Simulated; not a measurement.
Zr:
```
Zr
1.0
   -1.74104     1.74104     1.74104
    1.74104    -1.74104     1.74104
    1.74104     1.74104    -1.74104
Zr
1
Direct
  0.00000   0.00000   0.00000
```

Relaxed with LDA. Special points in fractions of this cell's reciprocal vectors: Γ (0.000, 0.000, 0.000); H (0.500, -0.500, 0.500); N (0.000, 0.000, 0.500); P (0.250, 0.250, 0.250).

### Question
List the band energies nearest the Fermi level at these points for plane-wave PAW LDA.

### Answer
In eV from the Fermi level; about four levels below and three above (degenerate sets whole), none deeper than 8.9 eV; points with the same levels are listed once.

```tsv
k	below	above
Γ	-5.48	1.14 1.14 1.14
H	-2.95 -2.95	6.31 6.31 6.31
N	-3.06 -0.86	2.12 3.94 4.69
P	-0.50 -0.50 -0.50	4.84 4.84 8.28
```

Space group Im-3m (bcc (W type)). This is a known high-temperature phase of the composition, computed here at zero pressure and temperature. The cell was relaxed with LDA under the symmetry of its start. At this level the phase is dynamically unstable (imaginary phonons). No spin polarisation was allowed. Scalar-relativistic: spin–orbit coupling is off unless named, which matters more the heavier the elements.

Potentials: the earlier of the program's two PAW sets. The files were generated under PBE; for other functionals the program regenerates the frozen cores, and for LDA and PBEsol the local potential too.
